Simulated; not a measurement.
Ni$_{3}$Ge:
```
Ni3Ge
1.0
    3.52496     0.00000     0.00000
    0.00000     3.52496     0.00000
    0.00000     0.00000     3.52496
Ni Ge
3 1
Cartesian
  1.76248   0.00000   1.76248
  0.00000   1.76248   1.76248
  1.76248   1.76248   0.00000
  0.00000   0.00000   0.00000
```

Relaxed with DFT-PBEsol with PAW potentials. Indices refer to the conventional cell of Pm-3m, a = b = c = 3.525 Å, α = β = γ = 90.00°.

Problem. Simulate the powder diffraction pattern (neutron, λ = 1.5401 Å; lines above 1 %) up to 2θ = 90°.

Solution. Simulated powder pattern, neutron, λ = 1.5401 Å (kinematic, ideal powder, no thermal factors, coherent scattering alone; the 30 strongest lines at most, above 1 %, up to 2θ = 90°):

| 2θ (°) | d (Å) | I/Imax (%) | hkl |
|---|---|---|---|
| 44.47 | 2.035 | 100 | (111) |
| 51.81 | 1.762 | 58 | (200) |
| 76.32 | 1.246 | 66 | (220) |

The workflow started from a Materials Project entry (that database holds measured and hypothetical structures alike); the Crystallography Open Database copy checked does not list it. Its standing as an ambient phase is unchecked. The PBEsol relaxation kept the symmetry of its start; of distortions, only those at the zone centre were tested. No spin polarisation was allowed.

Potentials: the later of the program's two PAW sets.
